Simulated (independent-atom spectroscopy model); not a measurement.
Calculated thin-foil intensities (RBEB ionisation, xraylib yields and rates) for an ideal detector. Only a fixed set of main lines is modelled (Kα, Kβ; from Sc Lℓ, Lη, Lα, Lβ1-4,6,15, Lγ1-3; from Gd Mα and Mβ, which are rough), and Siegbahn partners within 80 eV are merged at their weighted mean. Lines under 0.5 % are left out. Conditions: 300 keV beam, spectrum up to 20 keV.

Q: Every element of the compound shows at least one peak. Which elements are present, and in what ratio?

```
energy (keV)  relative intensity
       1.405               100.0
       1.449                34.3
       1.979                34.0
       2.052                13.2
       2.767                0.82
       3.133                22.0
       3.317                 8.5
       3.389                 2.2
       3.528                 2.2
       3.718                0.88
       6.151                 3.7
       6.944                85.9
       7.058                 1.0
       7.745                 7.2
       7.811                37.9
       7.909                0.87
       7.939                 9.8
       8.041                 1.1
       8.189                14.6
       9.088                 6.7
       9.167                22.6
       9.412                 4.2
      10.510                 1.5
      10.708                 8.6
      10.868                 1.7
      10.919                 4.1
      12.513                 1.6
```

In this model the signal per atom, relative to the largest, is 0.735 for the peak at 1.405, 1.00 for the peak at 1.979, 0.646 for the peak at 3.133.

A: Er₄CdIr. Assignments: 1.405 Er Mα1,2, 1.449 Er Mβ, 1.979 Ir Mα1,2, 2.052 Ir Mβ, 2.767 Cd Lℓ, 3.133 Cd Lα1,2, 3.317 Cd Lβ1, 3.389 Cd Lβ3,4, 3.528 Cd Lβ2,15, 3.718 Cd Lγ1, 6.151 Er Lℓ, 6.944 Er Lα1,2, 7.058 Er Lη, 7.745 Er Lβ4, 7.811 Er Lβ1, 7.909 Er Lβ6, 7.939 Er Lβ3, 8.041 Ir Lℓ, 8.189 Er Lβ2,15, 9.088 Er Lγ1, 9.167 Ir Lα1,2, 9.412 Er Lγ2,3, 10.510 Ir Lβ4, 10.708 Ir Lβ1, 10.868 Ir Lβ3, 10.919 Ir Lβ2,15, 12.513 Ir Lγ1. Intensity over signal per atom gives Er 100.0/0.735 ≈ 140, Ir 34.0/1.00 ≈ 34, Cd 22.0/0.646 ≈ 34, in the ratio 4 : 1 : 1.
